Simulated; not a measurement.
K₂Se:
```cif
data_K8Se4
_chemical_formula_sum 'K8 Se4'
_space_group_name_H-M_alt 'Fm-3m'
_space_group_IT_number 225
_space_group_name_Hall '-F 4 2 3'
_cell_length_a 7.74650
_cell_length_b 7.74650
_cell_length_c 7.74650
_cell_angle_alpha 90.000
_cell_angle_beta 90.000
_cell_angle_gamma 90.000
loop_
_atom_site_label
_atom_site_type_symbol
_atom_site_symmetry_multiplicity
_atom_site_Wyckoff_symbol
_atom_site_fract_x
_atom_site_fract_y
_atom_site_fract_z
_atom_site_occupancy
K1 K 8 c 0.25000 0.25000 0.25000 1
Se1 Se 4 a 0.00000 0.00000 0.00000 1
```
(The calculation used a cell of 3 atoms; values per cell refer to that cell.)

This is the PBE-relaxed structure.

Task: All from the unnamed program at the PBE level (PAW), unless another level is named. Predict the formation energy from the elements (no fitted shifts).

Result: -1108 meV/atom.

Task: What about the smallest direct gap on the standard path?

Result: 2.21 eV.

Task: What about the valence-band maximum?

Result: at X.

Task: Predict the weight of the conduction-edge state by species (Voronoi cells).

Result: K 81 %, Se 19 %.

The workflow started from an entry of the Crystallography Open Database (COD). Its standing as an ambient phase is unchecked. The PBE relaxation kept the symmetry of its start; its stability against distortions is not shown here. The references are the lowest solids computed at this level, not always the standard phases. Scalar-relativistic: spin–orbit coupling is off unless named, which matters more the heavier the elements.

Potentials: the later of the program's two PAW sets.
